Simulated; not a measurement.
# Calculated coordination and Bi-209 quadrupole coupling for BiTe at a changed volume

Cell: a structure deposited in the COD, relaxed with PBE at fixed cell and then changed (volume scaled by 1.02, ions relaxed).

```cif
data_BiTe
_symmetry_space_group_name_H-M 'P-3m1'
_symmetry_Int_Tables_number 164
_cell_length_a 4.4513
_cell_length_b 4.4513
_cell_length_c 24.2093
_cell_angle_alpha 90.000
_cell_angle_beta 90.000
_cell_angle_gamma 120.000
loop_
_atom_site_label
_atom_site_type_symbol
_atom_site_symmetry_multiplicity
_atom_site_Wyckoff_symbol
_atom_site_fract_x
_atom_site_fract_y
_atom_site_fract_z
Bi1 Bi 2 c 0.0000 0.0000 0.1254
Bi3 Bi 2 d 0.3333 0.6667 0.2912
Bi5 Bi 2 d 0.6667 0.3333 0.4653
Te7 Te 2 d 0.3333 0.6667 0.0550
Te9 Te 2 d 0.6667 0.3333 0.2088
Te11 Te 2 c 0.0000 0.0000 0.3624
```

One atom of each set is listed.

Computed with an electronic-structure code: DFT, PBE, plane waves and PAW, scalar-relativistic, 420 eV cutoff, Γ-centred 11×11×2 k-points, Fermi–Dirac smearing 0.05 eV.

Q(Bi-209) = -516.0 mb.

**Question.** Order the Bi environments from the weakest to the strongest quadrupole coupling.
A. Bi3: 6 Te at 3.09–3.25 Å
B. Bi5: 3 Bi at 3.07 Å, 3 Te at 3.58 Å
C. Bi1: 6 Te at 3.08–3.27 Å

**Answer.** C (2.90 MHz, η = 0.00), A (25.5 MHz, η = 0.00), B (70.1 MHz, η = 0.00).

An axis of threefold or higher order runs through Bi1, Bi3 and Bi5, so V_zz lies along it and η is zero.

Spin–orbit coupling is left out, which by the program's warning shifts gradients at and beside heavy atoms such as Bi by some per cent, and by up to a factor of two. Newer work puts Q(²⁰⁹Bi) near −420 mb, which would lower these couplings by about a fifth. With a gap of 0.12 eV under a smearing of 0.05 eV the band edges are partly filled, so small gradients can hang on the smearing and the k-mesh.

Timing: the run behind this (12 atoms in its input) took 66 s of wall time on 4 threads of Intel Xeon Platinum 8259CL (Skylake/Cascade Lake), with a peak memory of 2.1 GiB. Launch command: `dft run input.yaml --threads 4 --pin off --max-ram 8192MiB --backend cpu --events-out ev --progress --plain --runs-dir out`. The host was shared, so the time is rough. The program was a development build.
